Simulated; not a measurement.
TiCdO$_{3}$ (space group R-3)

```yaml
crystal:
  lattice:
    - [2.61559, 1.51011, 4.93426]
    - [-2.61559, 1.51011, 4.93426]
    - [0.00000, -3.02022, 4.93426]
  atoms:
    - { symbol: Ti, position: [0.85041, 0.85041, 0.85041] }
    - { symbol: Ti, position: [0.14959, 0.14959, 0.14959] }
    - { symbol: Cd, position: [0.63658, 0.63658, 0.63658] }
    - { symbol: Cd, position: [0.36342, 0.36342, 0.36342] }
    - { symbol: O, position: [0.80348, 0.43766, 0.03631] }
    - { symbol: O, position: [0.19652, 0.56234, 0.96369] }
    - { symbol: O, position: [0.03631, 0.80348, 0.43766] }
    - { symbol: O, position: [0.96369, 0.19652, 0.56234] }
    - { symbol: O, position: [0.43766, 0.03631, 0.80348] }
    - { symbol: O, position: [0.56234, 0.96369, 0.19652] }
```

The slice is a (-1 1 0 4) plane (indices of the conventional cell) through the point (0.637, 0.637, 0.637) (fractional), spanned by u = [1 0 -1] and v = [1 -1 1] in vectors of this cell: u (5.23 Å) and v (7.80 Å, at 90° to u). It covers one period; positions are fractions (u, v).

Computed with PBEsol (plane waves to 420 eV, PAW, scalar-relativistic). k mesh 8×8×8. Near the nuclei the fields are pseudised (PAW); where an atom keeps semicore shells as valence, they peak there. TiCdO3 is run without spin polarisation. TiCdO3 was relaxed with its symmetry unable to fall.

Q: Around which element is the density of the lowest conduction band (whole band as if filled, smooth part) largest on this plane?

A: Ti. Mean over a disc round each atom, of radius 0.45 times the shortest bond: Ti 0.061, Cd 0.009 e/Å³.

Q: Sketch the electrostatic potential energy of an electron, from the cell's mean on this plane as a map.

A: 
```
|xxxx  --%%@@@@%%xx**--  xx|
|xx    **%%%%%%##xx##**    |
|..--==**##++::::==##%%**--|
|##xxxxxx::        ==##%%%%|
|%%xxxxxxxx  xxxx    **%%@@|
|**xxxxxx  xxxxxxxx  **####|
|    --==    xxxx    ++==  |
|xxxx  ====        ====  xx|
|xxxx  ..++======++**::  xx|
|xxxx    xxxx%%%%%%##..  xx|
|xxxx  ::xxxx%%@@@@%%==  xx|
|    ::**********##%%##..  |
|--++##%%**::    ::****xxxx|
|xx@@@@##::  xxxx  ::xxxxxx|
|##@@@@**  xxxxxxxx  ==xxxx|
|##%%%%++  xxxxxxxx  ++**##|
|..--++++..  xxxx  ..**++--|
|xx    ++++        ++++    |
|xxxx  --**##****####--  xx|
|xxxx  ::##@@@@%%%%##::  xx|
```
Scale: ten equal steps from 1.00 (start of ' ') to 9.02 (end of '@'), in the order ' .:-=+*#%@'. Values: electrostatic potential energy of an electron, from the cell's mean, in eV. The map has 13 points along u (two characters each, u = 0 at the left) and 20 along v (v = 0 in the bottom row). Points within 0.8 Å of a nucleus are blanked (x), as the pseudised field means little there. Values under 1 eV are set to 1. The zero, the cell's mean, hangs on the PAW cores.
